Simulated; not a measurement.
Data:

KTaO3:
```
CELL_PARAMETERS angstrom
      3.98932     0.00000     0.00000
      0.00000     3.98932     0.00000
      0.00000     0.00000     3.98932
ATOMIC_POSITIONS crystal
  K  0.50000 0.50000 0.50000
  Ta 0.00000 0.00000 0.00000
  O  0.00000 0.50000 0.00000
  O  0.50000 0.00000 0.00000
  O  0.00000 0.00000 0.50000
```

This is the r²SCAN-relaxed structure.

Problem. All from DFT-r²SCAN with PAW potentials, unless another level is named. Predict the electronic dielectric constant ε∞ (DFPT).

Solution. 4.89.

Problem. Predict the static dielectric constant ε0 (ions relaxed, cell fixed).

Solution. Very large, but not converged: about 1540 on a 7×7×7 k-mesh, nearly all of it from a soft polar mode at 33 cm⁻¹. A run on a 6×6×6 k-mesh puts that mode at 19 cm⁻¹ and gives 4685, so only the order of magnitude is meaningful.

Problem. What about the Born charges (a third of the trace)?

Solution. K +1.13, Ta +8.54, O -3.23 e.

Space group Pm-3m (cubic perovskite). The cell was relaxed with r²SCAN under the symmetry of its start; phonons on a q-mesh show no instability. No spin polarisation was allowed. Scalar-relativistic: spin–orbit coupling is off unless named, which matters more the heavier the elements.

Potentials: the earlier of the program's two PAW sets. The files were generated under PBE; for other functionals the program regenerates the frozen cores, and for LDA and PBEsol the local potential too.
